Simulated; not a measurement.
An input:

Input:
```yaml
crystal:
  lattice:
    - [4.0741216981, 0.0, 0.0]
    - [-2.037060849, 3.5282928886, 0.0]
    - [0.0, 0.0, 6.6381147183]
  atoms:
    - { symbol: Cd, position: [0.6666666667, 0.3333333333, 0.5004807932] }
    - { symbol: Cd, position: [0.3333333333, 0.6666666667, 0.0004807932] }
    - { symbol: S, position: [0.6666666667, 0.3333333333, 0.8765192068] }
    - { symbol: S, position: [0.3333333333, 0.6666666667, 0.3765192068] }
kpoints:
  mp_grid: { grid: [8, 8, 4] }
basis: { xc_grid: 2 }
hamiltonian:
  xc: lda
  pseudopotentials: { paw: { folder: ./paw }, kind: paw }
scf:
  occupations: { method: gaussian, width: 0.01 }
relax:
  f_tol: 0.002
  max_steps: 60
  cell: { stress_tol: 0.008 }
output: { eigenvalues: true }
```

How many symmetry operations and irreducible k-points will the run report?

12 operations, 30 of 256 k-points.

With a cutoff of 420 eV, how many plane waves at Γ?

1811.

It took roughly 24 core-seconds on shared server cores.

Space group P6_3mc (wurtzite). The LDA relaxation kept the symmetry of its start.

Potentials: the earlier of the program's two PAW sets. The files were generated under PBE; for other functionals the program regenerates the frozen cores, and for LDA and PBEsol the local potential too.

The program is a plane-wave DFT code.
